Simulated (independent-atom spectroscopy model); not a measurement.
LiEu₄B₃N₆: X-ray fluorescence

Material: LiEu₄B₃N₆, density 5.934 g/cm³ (from a cell in the Crystallography Open Database). Calculated with the Sherman equation for a thick sample under monochromatic light: primary fluorescence only, ideal detector. Only a fixed set of main lines is modelled (Kα, Kβ; from Sc Lℓ, Lη, Lα, Lβ1-4,6,15, Lγ1-3; from Gd Mα and Mβ, which are rough), and Siegbahn partners within 80 eV are merged at their weighted mean. Lines under 1 keV or 0.3 % are left out.

Input settings:

```yaml
task: "xrf"
elements: ["Li", "Eu", "B", "N"]
counts: [1, 4, 3, 6]
density: 5.934   # g/cm^3
photon_energy: 17.479   # keV
incidence_angle: 45   # deg
take_off_angle: 45   # deg
```

Conditions: 17.479 keV photons, incidence 45°, take-off 45° from the surface.

```tsv
energy (keV)	assignment	relative intensity	depth (μm)
5.177	Eu Lℓ	3.2	3.7
5.817	Eu Lη	1.6	4.7
5.843	Eu Lα1,2	100.0	4.7
6.438	Eu Lβ4	13.0	5.7
6.457	Eu Lβ1	74.2	5.8
6.571	Eu Lβ3	19.6	6.0
6.617	Eu Lβ6	1.2	6.1
6.844	Eu Lβ2,15	22.8	6.4
7.484	Eu Lγ1	7.8	3.5
7.784	Eu Lγ2,3	3.9	2.9
```

The depth is the 1/e sampling depth of each line in this geometry.

No peak is listed for Li, B, N: its lines are not excited, lie outside the range or fall under the cut.
